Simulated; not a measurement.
**Ga3B2Sb5 and its competing phases**

Theory: DFT PBE, scalar-relativistic, plane waves, PAW. All cells share a 420 eV cutoff and Γ-centred k meshes spaced at most about 0.3 Å⁻¹ (about 0.25 or finer for metals, 2π included). No spin polarisation.

The zero of energy is the elements' standard structures at the same level; no fitted shifts are applied.

All energies are static (0 K, no zero-point motion). Spin–orbit coupling, which can matter for Sb, is left out.

The competitors are the elements and 3 reference phases of this chemical system (from databases or known types: Ga3Sb, GaSb, GaSb3), relaxed at the same level; other known phases may be missing.

The candidate was reached from: Ga and B ordered on zinc blende sites.

```
Ga B Sb
1.0
    -2.04425   10.24746    2.95442
     2.04425  -10.24746    2.95442
     2.04425   10.24746   -2.95442
Ga B Sb
3 2 5
Direct
  0.20105 0.00102 0.20003
  0.80099 0.00102 0.79997
  0.00013 0.00013 0.00000
  0.40756 0.00182 0.40574
  0.59608 0.00182 0.59426
  0.91092 0.22426 0.68666
  0.53759 0.22426 0.31334
  0.18909 0.28891 0.90018
  0.71788 0.21788 0.50000
  0.38872 0.28891 0.09982
```

Task: Into what would it decompose?

Result: Its formation energy is 0.150 eV/atom. The lowest competing mixture at this composition is this:

```tsv
phase	space group	source	share of atoms	ΔE_f (eV/atom)
B	-	element	0.2000	0.000
Sb	-	element	0.2000	-0.0015
GaSb	F-43m (No. 216)	COD	0.6000	-0.166
```

The lowest database cell of Sb (-0.0015) lies slightly below the reference, hence the non-zero entry.

The mixture lies at -0.100 eV/atom, and the candidate lies 0.25 eV/atom above it. The candidate matches no cell in the subsets of the Crystallography Open Database and the Materials Project at hand. A phase this far over the hull is unlikely to be made.
